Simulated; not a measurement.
Polymorphs of Te$_{2}$Mo, each relaxed with plane-wave PAW r²SCAN+D4:

A: P-6m2
a = b = 3.5419 Å, c = 7.9088 Å, α = β = 90.00°, γ = 120.00°

```json
[
 {"atom": "Te", "site": "2h", "symmetry": "3m.", "x": "0.3333", "y": "0.6667", "z": "0.2269"},
 {"atom": "Mo", "site": "1a", "symmetry": "-6m2", "x": "0.0000", "y": "0.0000", "z": "0.0000"}
]
```

B: P6_3/mmc
a = 3.5464 Å, b = 3.5464 Å, c = 14.2564 Å, α = 90.00°, β = 90.00°, γ = 120.00°

```tsv
atom	site	symmetry	x	y	z
Mo	2c	-6m2	0.3333	0.6667	0.2500
Te	4f	3m.	0.6667	0.3333	0.1243
```

C: P2_1/m
a = 6.323 Å, b = 3.492 Å, c = 14.317 Å, α = γ = 90.00°, β = 92.26°

```tsv
atom	site	symmetry	x	y	z
Te	2e	m	0.5818	0.2500	0.1015
Te	2e	m	0.0904	0.7500	0.1436
Te	2e	m	0.4335	0.2500	0.6435
Te	2e	m	0.0631	0.2500	0.3984
Mo	2e	m	0.1807	0.2500	0.0073
Mo	2e	m	0.6794	0.2500	0.4930
```

**Question.** Order them by energy per atom at 0 K (lowest first) at the level r²SCAN+D4.

**Answer.** B (+0 meV/atom), C (+15 meV/atom), A (+29 meV/atom)

**Question.** Give each one's gap.

**Answer.** A 1.13 eV; B 0.91 eV; C no gap.

Not the usual ambient phase: A; C. All cells were relaxed under the symmetry of their starts (and spin orders); stability against distortions was not tested throughout. Rows with no word on spin ran without spin polarisation. Scalar-relativistic: spin–orbit coupling is off unless named, which matters more the heavier the elements.

Energies hold the estimated change up to a 700 eV cutoff; steps of a few meV lie near the error of the meshes.

Potentials: the later of the program's two PAW sets.
